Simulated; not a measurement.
Data:

ZrS2:
```cif
data_S2Zr
_chemical_formula_sum 'Zr1 S2'
_space_group_name_H-M_alt 'P 1'
_space_group_IT_number 1
_cell_length_a 3.69133
_cell_length_b 3.69133
_cell_length_c 6.09947
_cell_angle_alpha 90.000
_cell_angle_beta 90.000
_cell_angle_gamma 120.000
loop_
_space_group_symop_operation_xyz
  'x, y, z'
loop_
_atom_site_label
_atom_site_type_symbol
_atom_site_fract_x
_atom_site_fract_y
_atom_site_fract_z
_atom_site_occupancy
Zr1 Zr 0.00000 0.00000 0.00000 1
S1 S 0.66667 0.33333 0.76450 1
S2 S 0.33333 0.66667 0.23550 1
```

This is the r²SCAN-relaxed structure.

All from DFT-r²SCAN with PAW potentials, unless another level is named. Predict the formation energy from the elements (no fitted shifts).

-1.80 eV/atom.

Give the smallest direct gap on the standard path.

2.00 eV.

And the band gap?

1.37 eV (indirect).

Predict the valence-band maximum.

on the K–Γ line, 78 % of the way from K.

Give the conduction-band minimum.

at L (3 equivalent valleys).

Space group P-3m1 (CdI2 type). The r²SCAN relaxation kept the symmetry of its start. No spin polarisation was allowed. A crystal of weakly bound layers computed without a dispersion correction: the cell and the soft elastic constants depend strongly on that. The references are the lowest solids computed at this level, not always the standard phases. Scalar-relativistic: spin–orbit coupling is off unless named, which matters more the heavier the elements.

Potentials: the later of the program's two PAW sets.
